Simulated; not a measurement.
# MgV₂PbO₂F₈, one structure, two calculations

Cell: a computed structure from the Materials Project (it need not be an observed phase), its atoms then relaxed with PBE in this cell.

```yaml
crystal:
  lattice:
    - [5.47101, 0.00000, 0.00000]
    - [-2.67485, 6.07410, 0.00000]
    - [-0.75668, -2.51205, 7.30068]
  atoms:
    - { symbol: Mg, position: [0.00000, 0.00000, 0.50000] }
    - { symbol: V, position: [0.38834, 0.70934, 0.28482] }
    - { symbol: V, position: [0.61166, 0.29066, 0.71518] }
    - { symbol: Pb, position: [0.00000, 0.00000, 0.00000] }
    - { symbol: O, position: [0.28577, 0.43607, 0.18186] }
    - { symbol: O, position: [0.71423, 0.56393, 0.81814] }
    - { symbol: F, position: [0.27717, 0.83369, 0.11616] }
    - { symbol: F, position: [0.72283, 0.16631, 0.88384] }
    - { symbol: F, position: [0.76024, 0.89432, 0.24775] }
    - { symbol: F, position: [0.23976, 0.10568, 0.75225] }
    - { symbol: F, position: [0.62256, 0.79408, 0.51936] }
    - { symbol: F, position: [0.37744, 0.20592, 0.48064] }
    - { symbol: F, position: [0.11827, 0.74476, 0.41014] }
    - { symbol: F, position: [0.88173, 0.25524, 0.58986] }
```

Sites (sets of like atoms) are named by element and the number of their first atom in this list.

First run. Computed with an electronic-structure code: DFT, PBE, plane waves and PAW, scalar-relativistic, collinear spin, 420 eV cutoff, Γ-centred 4×4×3 k-points, Fermi–Dirac smearing 0.02 eV. Start moments as typed (μB): 1 on each V, none on the rest.

```
site  atom  V_zz (10²¹ V/m²)     η  m (μB)
  Mg     1              1.33  0.99    0.00
   V     2              6.28  0.59    0.68
  Pb     4            -15.19  0.37    0.00
   O     5             -1.05  0.88   -0.07
  F7     7              9.94  0.22    0.01
  F9     9              7.40  0.68    0.00
 F11    11              7.63  0.21    0.01
 F13    13              9.77  0.41    0.02
```

Second run. The same atoms and settings, except that the start moments (μB) are 0 1 -1 0 0 0 0 0 0 0 0 0 0 0 by atom.

Problem. Given the first result, estimate the second.

Solution. 

| site | atom | V_zz | η | change of V_zz | m (μB) |
| --- | --- | --- | --- | --- | --- |
| Mg | 1 | 1.33 | 0.99 | 0.00 | 0.00 |
| V | 2 | 6.28 | 0.59 | 0.00 | 0.68 |
| Pb | 4 | -15.19 | 0.37 | 0.00 | 0.00 |
| O | 5 | -1.05 | 0.88 | 0.00 | -0.07 |
| F7 | 7 | 9.94 | 0.22 | 0.00 | 0.01 |
| F9 | 9 | 7.40 | 0.68 | 0.00 | 0.00 |
| F11 | 11 | 7.63 | 0.21 | 0.00 | 0.01 |
| F13 | 13 | 9.77 | 0.41 | 0.00 | 0.02 |

No V_zz moves by more than 0.01.

Spin–orbit coupling is left out, which by the program's warning shifts gradients at and beside heavy atoms such as Pb by some per cent, and by up to a factor of two. The magnetic order is the one that the run reached from its start moments, not necessarily the measured one.
For the first run: All moments are parallel here, as the start or the cell imposes; many such compounds order antiparallel, where fields and spin densities carried over to other atoms largely cancel.

Run times: of two timed runs behind this (inputs of 14 atoms), the shorter took 3.3 min of wall time and the longer 7.6 min, on one thread of Arm Neoverse V2. Launch command: `dft run input.yaml --threads 1 --pin off --max-ram 3072MiB --backend cpu --events-out ev --progress --plain --runs-dir out`. The hosts were shared, and the program was a development build.
